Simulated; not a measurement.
A run. Input:

Input:
```yaml
crystal:
  lattice:
    - [0.0, 2.5323692407, 2.5323692407]
    - [2.5323692407, 0.0, 2.5323692407]
    - [2.5323692407, 2.5323692407, 0.0]
  atoms:
    - { symbol: Li, position: [0.0, 0.0, 0.0] }
    - { symbol: Cl, position: [0.5, 0.5, 0.5] }
kpoints:
  mp_grid: { grid: [9, 9, 9] }
basis: { xc_grid: 2 }
hamiltonian:
  xc: pbesol
  pseudopotentials: { paw: { folder: ./paw }, kind: paw }
scf:
  occupations: { method: gaussian, width: 0.01 }
relax:
  f_tol: 0.002
  max_steps: 60
  cell: { stress_tol: 0.015 }
output: { eigenvalues: true }
```

Output (shortened):

```
Pseudopotential: Li, paw, valence charge 3
Pseudopotential: Cl, paw, valence charge 7
Functional definition: PBEsol
Crystal: 2 atoms, lattice volume = 32.480 Å³
Basis set: ecut = 420 eV, 609 PW (Γ), exchange–correlation on 48×48×48 points (8 copies of the dense FFT grid, shifted against one another)
Bands: 9, of which v1, the nominal top of the filled ones, is band 5 counted from 1 (4 counted from 0)
Symmetry: 48 space group operations
Space group: Fm-3m (ITA 225), of the structure as read, at distance tolerance 3.2e-5 Å
k-points: 35 of 729
SCF iter   1: F=—  HF=-1267.478891 eV  |F-HF|=—  |Δ(HF+E_count)|=         —  Δρ=2.87e-2  dr2=1.96e-1  ethr=3.10e-3  ⟨swp⟩=6.9  Hψ=2637  notcnv=0
preconditioner: auto → none
SCF iter   2: F=—  HF=-1267.476178 eV  |F-HF|=—  |Δ(HF+E_count)|=   2.71e-3  Δρ=1.33e-2  dr2=3.83e-2  ethr=1.96e-3  ⟨swp⟩=2.1  Hψ=737  notcnv=0
SCF iter   3: F=—  HF=-1267.481536 eV  |F-HF|=—  |Δ(HF+E_count)|=   5.36e-3  Δρ=1.83e-3  dr2=6.59e-4  ethr=3.83e-4  ⟨swp⟩=3.1  Hψ=631  notcnv=0
SCF iter   4: F=—  HF=-1267.481816 eV  |F-HF|=—  |Δ(HF+E_count)|=   2.79e-4  Δρ=3.29e-4  dr2=4.09e-5  ethr=6.59e-6  ⟨swp⟩=2.9  Hψ=596  notcnv=0
SCF iter   5: F=—  HF=-1267.481844 eV  |F-HF|=—  |Δ(HF+E_count)|=   2.81e-5  Δρ=9.59e-5  dr2=3.97e-6  ethr=4.09e-7  ⟨swp⟩=2.0  Hψ=443  notcnv=0
SCF iter   6: F=—  HF=-1267.481842 eV  |F-HF|=—  |Δ(HF+E_count)|=   1.41e-6  Δρ=1.70e-5  dr2=1.22e-7  ethr=3.97e-8  ⟨swp⟩=2.5  Hψ=432  notcnv=0
SCF iter   7: F=-1267.481842 eV  HF=-1267.481842 eV  |F-HF|=2.28e-10  |Δ(HF+E_count)|=   3.83e-8  Δρ=1.03e-6  dr2=4.18e-10  ethr=1.00e-9  ⟨swp⟩=4.4  Hψ=964  notcnv=0
SCF 1 converged in 7 iterations: F = -1267.481842 eV  dr2 = 4.18e-10
relax step   1: F+E_penalty+E_count = -1267.48184219 eV  Δ(F+E_penalty+E_count) = +0.000e0 eV  max|allowed force component| = 0.0 eV/Å  Δτ_max = 0.0000 Å  P = +0.002 GPa  Ω = 32.480 Å³  (7 SCF iters, dr2 threshold 1.00e-7 eV, accepted)
Crystal: 2 atoms, lattice volume = 32.480 Å³
iter 1 solved again at ethr=1.81e-5 eV; its pass at ethr=3.10e-3 eV (dr2=1.81e-3 eV) is discarded
SCF iter   1: F=—  HF=-1267.481834 eV  |F-HF|=—  |Δ(HF+E_count)|=         —  Δρ=6.57e-6  dr2=1.23e-8  ethr=1.81e-5  ⟨swp⟩=2.0  Hψ=3307  notcnv=0
preconditioner: auto → none
SCF iter   2: F=—  HF=-1267.481842 eV  |F-HF|=—  |Δ(HF+E_count)|=   8.36e-6  Δρ=3.63e-6  dr2=5.94e-9  ethr=1.23e-10  ⟨swp⟩=4.1  Hψ=723  notcnv=0
SCF iter   3: F=—  HF=-1267.481842 eV  |F-HF|=—  |Δ(HF+E_count)|=   1.18e-9  Δρ=1.96e-6  dr2=1.30e-9  ethr=5.94e-11  ⟨swp⟩=2.0  Hψ=426  notcnv=0
SCF iter   4: F=—  HF=-1267.481842 eV  |F-HF|=—  |Δ(HF+E_count)|=  7.46e-11  Δρ=1.33e-6  dr2=4.83e-10  ethr=1.30e-11  ⟨swp⟩=1.0  Hψ=315  notcnv=0
SCF iter   5: F=—  HF=-1267.481842 eV  |F-HF|=—  |Δ(HF+E_count)|=  6.25e-11  Δρ=1.21e-7  dr2=4.25e-12  ethr=4.83e-12  ⟨swp⟩=2.3  Hψ=464  notcnv=0
SCF iter   6: F=-1267.481842 eV  HF=-1267.481842 eV  |F-HF|=0.00e0  |Δ(HF+E_count)|=  1.36e-12  Δρ=1.89e-8  dr2=1.14e-13  ethr=1.00e-12  ⟨swp⟩=5.0  Hψ=1085  notcnv=0
SCF 2 converged in 6 iterations: F = -1267.481842 eV  dr2 = 1.14e-13
relax step   2: F+E_penalty+E_count = -1267.48184219 eV  Δ(F+E_penalty+E_count) = -1.023e-10 eV  max|allowed force component| = 0.0 eV/Å  Δτ_max = 0.0000 Å  P = +0.002 GPa  Ω = 32.480 Å³  stress off target by 2.35e-3 GPa  SCF on the basis re-selected at this …
basis re-selected at this cell: Δ(F+E_penalty+E_count) = -1.023e-10 eV, ΔP =  0.000 GPa vs the last step
the relaxation is at rest under the 48 symmetry operations that the run kept from its start: a minimum is not shown …
SCF converged after 6 iterations
Free energy (F): -1267.481842 eV
Harris-Foulkes:  -1267.481842 eV  (|F-HF|=0.00e0)
Internal energy: -1267.481842 eV  (E = F + TS)
E sigma→0 (E₀):  -1267.481842 eV
Fermi energy:    5.145623 eV
--- Per-component energies (eV) ---
  E_band       = -99.921678
  E_kinetic    = 169.755987
  E_local      = -318.499148  (includes V_loc(G=0)·N_el)
  E_nonlocal   = 12.062873
  E_hartree    = 92.575680
  E_xc         = -115.988717
  E_vxc        = -128.546265  (∫ρ·V_xc dr)
  E_paw        = -664.380598  (= ΣΔE_a)
  E_vpaw       = -19.846852  (= ΣTr[D̂ρ^β])
  E_aug_tail   = 0.000372  (compensation charges beyond the density's cutoff)
  E_ewald      = -443.086723
  E_core_change = 0.078432  (= ΣΔE_core)
  E_smearing   =  0.000000  (= −TS)
  E_closure    = 0.000000  (closes the sum)
  Σ components = -1267.481842   (vs F -1267.481842, Δ=0.00e0)
  [band-id]    e_kinetic+e_local+e_nonlocal+2·e_hartree+e_vxc+e_vpaw+e_augmentation_tail = -99.921674   (vs E_band -99.921678, Δ=4.08e-6)
--- Forces (eV/Å), atoms counted from 1 ---
  atom   1  Li     0.00000000     0.00000000     0.00000000
  atom   2  Cl     0.00000000     0.00000000     0.00000000
  max |Σ_I F_I| component: 0.0 eV/Å
--- Stress (GPa, compression-positive) ---
        0.002352       0.000000       0.000000
        0.000000       0.002352       0.000000
        0.000000       0.000000       0.002352
  P = ⅓ Tr σ = 0.0024 GPa (0.024 kbar)
--- Band table (eV; the first three rows and the last of 35) ---
  k-point 0: bands = ["-40.8051", "-11.5611", "1.9700", "1.9700", "1.9700", "8.3212", "13.6427", "13.6427", "13.6427"]
  k-point 1: bands = ["-40.8047", "-11.4949", "1.5082", "1.9340", "1.9340", "8.7125", "13.0072", "13.6534", "13.6534"]
  k-point 2: bands = ["-40.8036", "-11.3191", "0.5229", "1.8472", "1.8472", "9.1439", "12.7388", "12.7707", "12.7707"]
  k-point 34: bands = ["-40.8004", "-10.6795", "-0.4941", "-0.1327", "0.8959", "11.3056", "11.7450", "11.9225", "13.1778"]
--- Relaxed structure (1 steps of the walk, 1 accepted, 1 SCFs on fresh bases) ---
  F+E_penalty+E_count = -1267.48184219 eV   max|allowed force component| = 0.0 eV/Å   (the final SCF, on the basis selected at the relaxed cell)
  cell:  # Å, volume = 32.4796 Å³
    - [0.0, 2.5323692407, 2.5323692407]
    - [2.5323692407, 0.0, 2.5323692407]
    - [2.5323692407, 2.5323692407, 0.0]
  atoms:
    - { symbol: Li, position: [0.0, 0.0, 0.0] }
    - { symbol: Cl, position: [0.5, 0.5, 0.5] }
```

Cost: roughly 4 core-seconds on shared cores.

The cell was relaxed with PBEsol under the symmetry of its start.

Potentials: the earlier of the program's two PAW sets. The files were generated under PBE; for other functionals the program regenerates the frozen cores, and for LDA and PBEsol the local potential too.

The program is a plane-wave DFT code.
